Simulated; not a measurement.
ZnO in space group Pm-3n (No. 223; Zn on 6c, O on 6d) under volume change, the unnamed program at the r²SCAN level (PAW), scaled uniformly.

| V (Å³/atom) | E − E(relaxed) (meV/atom) | P (GPa) | gap on the k-mesh (eV) |
|---|---|---|---|
| 13.175 | 52.1 | 13.93 | 1.39 |
| 13.610 | 21.9 | 8.52 | 1.39 |
| 14.044 | 5.2 | 3.92 | 1.39 |
| 14.478 | 0.0 | 0.01 | 1.38 |
| 14.913 | 4.6 | -3.32 | 1.37 |
| 15.347 | 17.5 | -6.15 | 1.35 |
| 15.781 | 37.6 | -8.56 | 1.33 |

Question: What does a third-order Birch–Murnaghan fit give for V₀, B₀ and B′?

Answer: V₀ = 14.48 Å³/atom, B₀ = 120 GPa, B′ = 4.4.

The start of the workflow was typed in or built on a structure type; neither database checked (COD, Materials Project) lists it. It is not the phase usual at ambient conditions (space group No. 186). The cell was relaxed with r²SCAN under the symmetry of its start; whether a distortion lowers the energy is not shown.

Potentials: the later of the program's two PAW sets.
